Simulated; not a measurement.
Cl:
```
Cl
1.0
    4.50095     0.00000     0.00000
   -2.25048     3.89794     0.00000
    0.00000     0.00000     9.39125
Cl
4
Direct
  0.33333   0.66667   0.14450
  0.66667   0.33333   0.64450
  0.66667   0.33333   0.85550
  0.33333   0.66667   0.35550
```

Relaxed with HSE06. Special points in fractions of this cell's reciprocal vectors: Γ (0.000, 0.000, 0.000); M (0.500, 0.000, 0.000); K (0.333, 0.333, 0.000); A (0.000, 0.000, 0.500); L (0.500, 0.000, 0.500); H (0.333, 0.333, 0.500).

Problem. List the band energies nearest the valence-band maximum at these points for DFT-HSE06 with PAW potentials.

Solution. In eV from the valence-band maximum; about four levels below and three above (degenerate sets whole), none deeper than 8.9 eV; points with the same levels are listed once.

```
k                    below                  above
-  -----------------------  ---------------------
Γ  -0.32 -0.32 -0.01 -0.01         3.88 5.04 7.16
M   -0.75 -0.50 -0.41 0.00         4.41 4.78 8.80
K  -0.76 -0.47 -0.47 -0.11         4.61 4.61 9.49
A  -0.17 -0.17 -0.17 -0.17    4.41 4.41 7.58 7.58
L  -0.52 -0.52 -0.25 -0.25    4.51 4.51 9.22 9.22
H  -0.43 -0.43 -0.40 -0.40  4.52 4.52 10.05 10.05
```

Space group P6_3/mmc. The cell is a constructed one: a structure type filled with these elements; neither database checked (COD, Materials Project) lists it. It is not the usual solid phase (space group No. 64). The HSE06 relaxation kept the symmetry of its start; whether a distortion lowers the energy is not shown. The substance is a gas or liquid at ambient conditions. A crystal of weakly bound units computed without a dispersion correction: the cell and the soft elastic constants depend strongly on that. The hybrid was solved on a coarse mesh, the path and, where they were found, the r²SCAN edge points; its band edges are the extreme levels among these.

Potentials: the later of the program's two PAW sets.
